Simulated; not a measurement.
BaCaI4 (P2/m) from a database of computed structures, relaxed with r2SCAN+rVV10, was run in a plane-wave code under altered settings. All numbers are computed, without spin polarisation but where a row says otherwise.

```yaml
crystal:
  lattice:
    - [6.91244, 0.00000, -0.03504]
    - [0.00000, 4.72015, 0.00000]
    - [-0.11532, 0.00000, 8.37828]
  atoms:
    - { symbol: Ba, position: [0.00000, 0.50000, 0.50000] }
    - { symbol: Ca, position: [0.00000, 0.00000, 0.00000] }
    - { symbol: I, position: [0.26818, 0.00000, 0.30802] }
    - { symbol: I, position: [0.24917, 0.50000, 0.85731] }
    - { symbol: I, position: [0.75083, 0.50000, 0.14269] }
    - { symbol: I, position: [0.73182, 0.00000, 0.69198] }
```

The base run's other keys:
```yaml
kpoints:
  mp_grid: { grid: [2, 2, 2] }
hamiltonian:
  xc: hse06
scf:
  occupations: { method: fixed }
  n_extra_bands: 5
```

It takes 15 iterations with 5311 plane waves at 420 eV and 8 k points, and leaves a mean stress of +0.76 GPa. The gap over this mesh is 4.197 eV. It ran on 4 threads of Intel(R) Xeon(R) Processor @ 2.50GHz (Skylake/Cascade Lake) (shared host).

Outcomes, with energy and stress as changes against the base:

| setting | outcome | ΔF (meV/atom) | Δ mean stress (GPa) | gap on the mesh (eV) | iterations | wall time |
| --- | --- | --- | --- | --- | --- | --- |
| scf.exx.max_outer_iter: 2 | converged | 0.0 | 0.0 | 4.197 | 19 | 110 s |
| scf.convergence.dr2_threshold: 1e-12 | converged | 0.0 | 0.0 | 4.197 | 20 | 2 min |

A dash marks a value that wasn't obtained or can't be compared. Stress is positive in compression. The base took 110 s. The base's mesh is coarse for a hybrid, so its own values aren't converged.

Within 1 meV an atom, 0.1 GPa and 0.005 eV of the base stay: scf.exx.max_outer_iter: 2; scf.convergence.dr2_threshold: 1e-12.

No spin-orbit coupling is included; it can move band edges with weight on the heavy atoms by tenths of an eV.

The program warns that its thresholds are loose for a hybrid's stress.

The meshes of the hybrids are coarse, so their gaps aren't converged to the digits shown.
